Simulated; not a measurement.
Starting cell, HgS (cinnabar type, space group P3_221):

```xyz
6
Lattice="4.4667 0.0000 0.0000 -2.2334 3.8683 0.0000 0.0000 0.0000 9.7591" Properties=species:S:1:pos:R:3 pbc="T T T"
Hg     3.4371     0.0000     6.5061
Hg    -1.7185     2.9766     3.2530
Hg     0.5148     0.8917     0.0000
S      1.9951     0.0000     1.6265
S     -0.9975     1.7278     8.1326
S      1.2358     2.1405     4.8795
```

Scan: atom 4 (S, nearest neighbour Hg at 2.373 Å; its periodic images, 4.5 Å or more away, move with it) is displaced along Cartesian x, direction (1.000, 0.000, 0.000) in Cartesian axes, by s. The other atoms stay.

These are PBE (plane waves to 420 eV, PAW, scalar-relativistic) values and carry that method's errors. k mesh 7×7×3 (Γ-centred), Fermi-Dirac smearing 0.05 eV. E stands for the smeared free energy. Stress and pressure are positive under compression. F∥ is the force on the atom along that direction. HgS was relaxed with its symmetry unable to fall. Spin-orbit coupling is left out, though Hg is heavy. The PAW data are the program's earlier set. The relaxed volume of HgS is well above the measured one; the method has no dispersion term. ΔE is measured from the undisplaced structure.

```json
[
 {"s (Å)": "-0.470", "ΔE (eV/cell)": "1.177", "F∥ (eV/Å)": "5.293", "P (GPa)": "6.1"},
 {"s (Å)": "-0.376", "ΔE (eV/cell)": "0.733", "F∥ (eV/Å)": "4.144", "P (GPa)": "4.6"},
 {"s (Å)": "-0.282", "ΔE (eV/cell)": "0.398", "F∥ (eV/Å)": "2.989", "P (GPa)": "3.2"},
 {"s (Å)": "-0.188", "ΔE (eV/cell)": "0.170", "F∥ (eV/Å)": "1.887", "P (GPa)": "2.0"},
 {"s (Å)": "-0.094", "ΔE (eV/cell)": "0.040", "F∥ (eV/Å)": "0.881", "P (GPa)": "0.9"},
 {"s (Å)": "0.000", "ΔE (eV/cell)": "0.000", "F∥ (eV/Å)": "0.000", "P (GPa)": "0.0"},
 {"s (Å)": "0.094", "ΔE (eV/cell)": "0.036", "F∥ (eV/Å)": "-0.743", "P (GPa)": "-0.8"},
 {"s (Å)": "0.188", "ΔE (eV/cell)": "0.135", "F∥ (eV/Å)": "-1.339", "P (GPa)": "-1.4"},
 {"s (Å)": "0.282", "ΔE (eV/cell)": "0.283", "F∥ (eV/Å)": "-1.790", "P (GPa)": "-1.8"},
 {"s (Å)": "0.376", "ΔE (eV/cell)": "0.467", "F∥ (eV/Å)": "-2.100", "P (GPa)": "-2.2"},
 {"s (Å)": "0.470", "ΔE (eV/cell)": "0.674", "F∥ (eV/Å)": "-2.278", "P (GPa)": "-2.4"}
]
```

Derived quantities:

| Item | Result |
|---|---|
| Energy at s = 0.470 Å | 674 meV/cell |
| Force along the line at s = -0.470 Å | 5.29 eV/Å |
| Symmetry of the curve | not even: the negative side lies higher at ±0.470 Å |
| Shape of the curve | a single well with its minimum at or next to zero displacement |
| Force constant k = d²E/ds² at s = 0 (finite differences) | 8.66 eV/Å² |
| Harmonic estimate at the end of the scan | ½ks² = 956 meV/cell against the computed 674 meV/cell, so the well is softer than harmonic there |

(A displaced cell: forces are minus the slopes of the energy, force constants its curvatures, and phonons follow from these.)
